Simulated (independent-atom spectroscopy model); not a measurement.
## Ta: calculated X-ray and electron spectroscopy data

Density 16.65 g/cm³ (nominal value); formula mass 181 g/mol; mass fractions Ta 100.0 %.

**Electron backscattering and penetration.** Monte Carlo simulation with 6000 electron tracks, free-atom Dirac elastic cross sections and the Joy-Luo stopping power; no straggling, secondaries or channelling.

Beam tilt 70° from the normal.

| beam (keV) | backscatter coefficient | mean exit energy / beam energy | depth holding 99 % of tracks (nm) | median deposition depth (nm) | radius holding 90 % of exits (nm) |
| --- | --- | --- | --- | --- | --- |
| 3 | 0.65 | 0.79 | 34 | 6.6 | 20 |
| 20 | 0.69 | 0.86 | 530 | 130 | 270 |
| 50 | 0.70 | 0.87 | 2300 | 600 | 1100 |

**Electron backscattering and penetration.** Simulated by single-scattering Monte Carlo in a thick homogeneous target (6000 tracks per energy, so values carry statistical noise): Dirac partial-wave elastic cross sections of free atoms and continuous slowing down by the Joy-Luo formula, without straggling or secondary electrons. Tracks are followed down to 3 % of the beam energy or 100 eV, whichever is larger.

Beam tilt 60° from the normal.

```
beam (keV)  backscatter coefficient  mean exit energy / beam energy  depth holding 99 % of tracks (nm)  median deposition depth (nm)  radius holding 90 % of exits (nm)
         2                     0.59                            0.74                                 21                           4.4                                 12
        25                     0.62                            0.83                                800                           200                                430
        30                     0.64                            0.84                               1000                           270                                550
```

**Electron backscattering and penetration.** Monte Carlo simulation with 6000 electron tracks, free-atom Dirac elastic cross sections and the Joy-Luo stopping power; no straggling, secondaries or channelling.

Beam tilt 60° from the normal.

```csv
beam (keV),backscatter coefficient,mean exit energy / beam energy,depth holding 99 % of tracks (nm),median deposition depth (nm),radius holding 90 % of exits (nm)
15,0.62,0.83,350,88,190
30,0.64,0.84,1000,280,530
50,0.64,0.85,2300,620,1200
```

Timing: 3 timed runs behind this took 0.89 to 2.2 s of wall time each, on one thread of Intel Xeon at 2.6 GHz (Ice Lake). The hosts were shared, so the times are rough.
